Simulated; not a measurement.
The relaxed structure here is a generated cell of NbAs: the first start was made by a random draw of sites in a space group, and the end was not matched to a known phase here, so it may be hypothetical.

A relaxed structure of NbAs. The numbers are results of PBE (plane waves to 420 eV, PAW, scalar-relativistic), not measurements.

```cif
data_As2Nb2
_chemical_formula_sum 'As2 Nb2'
_space_group_name_H-M_alt 'P 1'
_space_group_IT_number 1
_cell_length_a 4.61093
_cell_length_b 4.61093
_cell_length_c 4.61093
_cell_angle_alpha 60.000
_cell_angle_beta 60.000
_cell_angle_gamma 60.000
loop_
_space_group_symop_operation_xyz
  'x, y, z'
loop_
_atom_site_label
_atom_site_type_symbol
_atom_site_fract_x
_atom_site_fract_y
_atom_site_fract_z
_atom_site_occupancy
As1 As 0.00000 0.00000 0.00000 1
As2 As 0.25000 0.25000 0.25000 1
Nb1 Nb 0.75000 0.75000 0.75000 1
Nb2 Nb 0.50000 0.50000 0.50000 1
```

Question: Determine the symmetry and give the standard cell with its independent sites.

Answer: Space group Fd-3m, origin choice 1 (No. 227); a = 6.5208 Å, b = 6.5208 Å, c = 6.5208 Å, α = 90.00°, β = 90.00°, γ = 90.00°

| atom | site | symmetry | x | y | z |
|---|---|---|---|---|---|
| As | 8b | -43m | 0.5000 | 0.5000 | 0.5000 |
| Nb | 8a | -43m | 0.0000 | 0.0000 | 0.0000 |

This is the AFLOW prototype AB_cF16_227_a_b (B32, as in NaTl).

Question: Give the shortest distances between elements (the closest pairs, up to four, under 3.6 Å).

Answer: As–Nb 2.82 Å; Nb–Nb 2.82 Å; As–As 2.82 Å.

```json
{
 "volume_per_atom": "17.33 Å³",
 "band_gap": "no gap (metallic)",
 "Density of states at the Fermi level": "about 0.24 states/eV/atom (0.05 eV Fermi–Dirac broadening, 12×12×12 k-mesh)"
}
```

No spin polarisation in the result.

The run could not lose the symmetry of its start: the end is stationary, and may be a saddle point rather than a minimum.

All atoms sit on sites fixed by symmetry, so only the cell could relax.
